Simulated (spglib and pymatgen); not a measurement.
```
CELL_PARAMETERS angstrom
      3.38259     0.00000     0.00000
      0.00000     3.38259     0.00000
      0.00000     0.00000    10.23734
ATOMIC_POSITIONS crystal
  Ta 0.50000 0.00000 0.76683
  Ta 0.00000 0.50000 0.23317
  Ta 0.00000 0.50000 0.92566
  Ta 0.50000 0.00000 0.07434
  Se 0.00000 0.50000 0.64781
  Se 0.50000 0.00000 0.35219
```

**Question.** Give the reciprocal lattice vectors (with 2π) and the volume of the Brillouin zone.

**Answer.** rows in 1/Å:
```
1.8575  0.0000  0.0000
0.0000  1.8575  0.0000
0.0000  0.0000  0.6138
```

Zone volume 2.118 Å⁻³.

**Question.** Reduce the Γ-centred 14×14×6 Monkhorst–Pack mesh by symmetry and time reversal: how many points are left?

**Answer.** 144 of 1176.

Coordinates from mp-8732 of the Materials Project (computed, not measured). (spglib and pymatgen; tolerance 0.01 Å.)
